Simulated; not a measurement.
Rb2ZnF4 in space group I4/mmm (No. 139; Rb on 4e, Zn on 2a, F on 4e, F on 4c) at seven volumes, r²SCAN in a plane-wave PAW code, shape and atoms relaxed at each. One row is withheld.

```csv
V (Å³/atom),P (GPa)
15.174,5.89
15.674,?
16.174,1.56
16.674,0.01
17.175,-1.22
17.675,-2.13
18.175,-2.72
```

Fit the shown pressures and predict the withheld one.

P = (3/2)B₀(x^(7/2) − x^(5/2))[1 + (3/4)(B′ − 4)(x − 1)] with x = (V₀/V)^(2/3). Least squares on the six rows gives V₀ = 16.674 Å³/atom, B₀ = 44.5 GPa, B′ = 7.41. At V = 15.674, x = 1.0421 and P = 3.45 GPa. The run itself gave 3.51 GPa.

The first step of the workflow began from a Materials Project structure, measured or hypothetical; the Crystallography Open Database copy checked does not list it. Whether it is the stable phase at ambient conditions was not checked. The r²SCAN relaxation kept the symmetry of its start; whether a distortion lowers the energy is not shown.

Potentials: the later of the program's two PAW sets.
